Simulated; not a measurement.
AgI (zinc blende) was relaxed and computed twice (plane waves, PAW), once with HSE06 and once with LDA.

```tsv
	run 1	run 2
cell	a = 6.620 Å, b = 6.620 Å, c = 6.620 Å, α = 90.00°, β = 90.00°, γ = 90.00°	a = b = c = 6.348 Å, α = β = γ = 90.00°
gap (eV)	2.50	1.06
B₀ by P(V) fit (GPa)	25.9	41.3
```

### Question
Which run used which functional?

### Answer
Run 1 is HSE06, run 2 is LDA.

All cells were relaxed under the symmetry of their starts (and spin orders); stability against distortions was not tested throughout. Rows with no word on spin ran without spin polarisation. Scalar-relativistic: spin–orbit coupling is off unless named, which matters more the heavier the elements.

Potentials: the earlier of the program's two PAW sets. The files were generated under PBE; for other functionals the program regenerates the frozen cores, and for LDA and PBEsol the local potential too.

The program is a plane-wave DFT code.
